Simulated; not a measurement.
The relaxed structure here is a generated cell of TiSi2: the first start was made by placing the elements on the sites of a structure type, and the end was not matched to a known phase here, so it may be hypothetical. Known forms of TiSi2 include space group No. 63, 70.

The end point of a relaxation of TiSi$_{2}$. Computed with PBE (plane waves to 420 eV, PAW, scalar-relativistic).

```xyz
6
Lattice="6.7622 0.0000 0.0000 0.0000 6.7622 0.0000 0.0000 0.0000 2.6224" Properties=species:S:1:pos:R:3 pbc="T T T"
Ti     3.3811     3.3811     1.3112
Ti     0.0000     0.0000     0.0000
Si     5.1773     5.1773     1.3112
Si     1.7962     4.9660     0.0000
Si     4.9660     1.7962     0.0000
Si     1.5849     1.5849     1.3112
```

Find the space group and the Wyckoff positions (tolerance 0.01 Å).

Space group P4₂/mnm (No. 136); a = b = 6.7622 Å, c = 2.6224 Å, α = β = γ = 90.00°

| atom | site | symmetry | x | y | z |
|---|---|---|---|---|---|
| Ti | 2a | m.mm | 0.0000 | 0.0000 | 0.0000 |
| Si | 4g | m.2m | 0.2344 | 0.2344 | 0.5000 |

Give the shortest distances between elements (the closest pairs, up to four, under 3.6 Å).

Si–Ti 2.54 Å; Ti–Ti 2.62 Å; Si–Si 2.62 Å.

```yaml
volume_per_atom: 19.99 Å³
density: 2.88 g/cm³
band_gap: zero (metallic)
Density of states at the Fermi level: about 0.87 states/eV/atom (0.05 eV Fermi–Dirac broadening, 7×7×18 k-mesh)
```

No spin polarisation in the result. A magnetic state may lie lower.

The run could not lose the symmetry of its start, so the end can be a saddle point.
